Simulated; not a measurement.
Crystals of one structure type (wurtzite) and one family of elements, relaxed and computed with DFT-PBE with PAW potentials.

```tsv
crystal	V (Å³/atom)	B₀ by P(V) fit (GPa)
ZnO	12.33	129
ZnS	20.18	69.1
CdS	26.04	?
CdSe	29.75	44.6
```

Fit a straight line to ln B₀ against ln V and predict the withheld value.

Least squares on the 3 shown rows: ln B₀ = -1.21 × ln V + (7.891), with a scatter of 1 %. For CdS this gives 51.8. The run itself gave 53.2, slightly above the line. With two parameters fitted to three points, the small scatter understates how far a prediction can miss, so this difference doesn't show that CdS departs from the trend.

All cells were relaxed under the symmetry of their starts (and spin orders); stability against distortions was not tested throughout. Spin–orbit coupling is left out wherever it is not named.

Potentials: the later of the program's two PAW sets.
